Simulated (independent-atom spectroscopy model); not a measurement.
# Electron backscattering and penetration of In₂Rh₃S₂

Material: In₂Rh₃S₂, density 8.004 g/cm³ (from a DFT-relaxed cell). Monte Carlo simulation with 6000 electron tracks, free-atom Dirac elastic cross sections and the Joy-Luo stopping power; no straggling, secondaries or channelling.

Input settings:

```yaml
task: "sem"
elements: ["In", "Rh", "S"]
counts: [2, 3, 2]
density: 8.004   # g/cm^3
beam_energy: [5, 7, 10]   # keV
tilt: 70   # deg
```

Beam tilt 70° from the normal.

```
beam (keV)  backscatter coefficient  mean exit energy / beam energy  depth holding 99 % of tracks (nm)  median deposition depth (nm)  radius holding 90 % of exits (nm)
         5                     0.61                            0.80                                110                            26                                 68
         7                     0.62                            0.81                                190                            45                                110
        10                     0.63                            0.82                                330                            80                                190
```

Run: 0.56 s of CPU time on 1 thread of Intel(R) Xeon(R) Processor @ 2.60GHz (shared host), peak memory 0.87 GiB.
